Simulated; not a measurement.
### Question
Free-standing sheets of GeSe, puckered layer and HfS2, 1T layer are relaxed with plane-wave PAW LDA. Aligned at the vacuum level, what band offsets and what type of junction result?

### Answer
GeSe: VBM -4.41, CBM -3.60 eV; HfS2: VBM -6.39, CBM -5.41 eV. Valence offset 1.97 eV (GeSe higher), conduction offset 1.81 eV (HfS2 lower): type III (broken gap).

Natural alignment of Kohn–Sham levels: no interface dipole, strain or quasiparticle shift.

All cells were relaxed under the symmetry of their starts (and spin orders); stability against distortions was not tested throughout. Rows with no word on spin ran without spin polarisation. Spin–orbit coupling is left out wherever it is not named.

Potentials: the later of the program's two PAW sets.
